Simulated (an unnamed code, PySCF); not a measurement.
**H6Al2 (dialane, the hydrogen-bridged dimer Al2(mu-H)2(H)4; SMILES, which leaves out the bridges, [AlH3].[AlH3]): values from several kinds of calculation**

| quantity | value | level | conditions |
|---|---|---|---|
| dipole moment | 0.00 D | PBE/def2-TZVPD, PySCF | [1] |
| dipole moment | 0.00 D | r2SCAN/def2-TZVPD, PySCF | [1] |
| dipole moment | 0.00 D | r2SCAN/def2-TZVPD, PySCF | [2] |
| highest occupied level | -7.35 eV | PBE/def2-TZVPD, PySCF | [1] |
| highest occupied level | -7.67 eV | r2SCAN/def2-TZVPD, PySCF | [1] |
| highest occupied level | -7.67 eV | r2SCAN/def2-TZVPD, PySCF | [2] |
| mean static polarisability | 66.4 bohr³ | PBE/def2-TZVPD, PySCF | [1] |
| mean static polarisability | 63.5 bohr³ | r2SCAN/def2-TZVPD, PySCF | [1] |
| mean static polarisability | 63.2 bohr³ | r2SCAN/def2-TZVPD, PySCF | [2] |
| orbital gap | 5.45 eV | PBE/def2-TZVPD, PySCF | [1] |
| orbital gap | 6.14 eV | r2SCAN/def2-TZVPD, PySCF | [2] |
| orbital gap | 6.13 eV | r2SCAN/def2-TZVPD, PySCF | [1] |
| atomisation energy | 464.5 kcal/mol | CCSD(T)/CBS(cc-pV(T+d)Z,cc-pV(Q+d)Z) + [CCSDT(Q) - CCSD(T)]/cc-pV(T+d)Z + core + X2C, the unnamed code | [3] |

[1] gas phase, geometry PBE0-D3(BJ)/def2-TZVP. [2] gas phase, geometry B3LYP-D3(BJ)/def2-TZVP. [3] electronic, to ground-state atoms. No spin-orbit coupling.

Read each number with its level of theory.

The unnamed code is a program for electronic structure.
